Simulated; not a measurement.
The relaxed structure here is a generated cell of TaN: the first start was made by a random draw of sites in a space group, and the end was not matched to a known phase here, so it may be hypothetical. Known forms of TaN include space group No. 225.

A relaxed structure of TaN. Space group P4/mbm (No. 127). The numbers are results of PBE (plane waves to 420 eV, PAW, scalar-relativistic), not measurements.

```xyz
8
Lattice="5.4336 0.0000 0.0000 0.0000 5.4336 0.0000 0.0000 0.0000 3.5377" Properties=species:S:1:pos:R:3 pbc="T T T"
N      0.0000     0.0000     2.8446
N      2.7168     2.7168     2.8446
N      0.0000     0.0000     0.6930
N      2.7168     2.7168     0.6930
Ta     1.7348     0.9820     1.7688
Ta     3.6988     4.4516     1.7688
Ta     4.4516     1.7348     1.7688
Ta     0.9820     3.6988     1.7688
```

* **Volume per atom**: 13.06 Å³
* **Band gap**: zero (metallic)
* **Density of states at the Fermi level**: about 0.52 states/eV/atom (0.05 eV Fermi–Dirac broadening, 9×9×13 k-mesh)
* **Shortest distances**: N–N 1.39 Å; N–Ta 2.27 Å; Ta–Ta 2.78 Å
* **k-mesh**: 9×9×13

Band energies at high-symmetry points (eV from the Fermi level; labels of this space group; no spin-orbit coupling), from −5 eV up to 2.7 eV:

```csv
point,energies
Γ,-4.92 -3.30 -3.30 -1.81 -1.47 -1.47 -1.20 -0.96 -0.62 -0.29 -0.29 0.09 0.09 0.60 1.11
X,-3.09 -3.09 -2.36 -2.36 -1.88 -1.88 -1.72 -1.72 -0.81 -0.81 0.04 0.04 1.01 1.01
M,-2.78 -2.78 -2.49 -2.49 -2.24 -2.24 -1.37 -1.37 -0.68 -0.68 -0.59 -0.59 2.30 2.30 2.45 2.45
Z,-4.77 -3.92 -3.56 -3.30 -1.63 -1.63 -0.42 -0.12 -0.12 0.01 0.91 1.34 2.54 2.58 2.58
R,-4.29 -4.29 -4.09 -4.09 -3.52 -3.52 -1.97 -1.97 -1.49 -1.49 0.08 0.08 1.96 1.96 2.56 2.56
A,-4.84 -4.84 -4.35 -4.35 -2.43 -2.43 -1.72 -1.72 -1.13 -1.13 -0.67 -0.67 0.95 0.95 2.53 2.53
```

The relaxed cell holds bonded N–N pairs (1.39 Å). No spin polarisation in the result.

The run could not lose the symmetry of its start; a randomly shaken copy of 8 atoms returns to this structure.
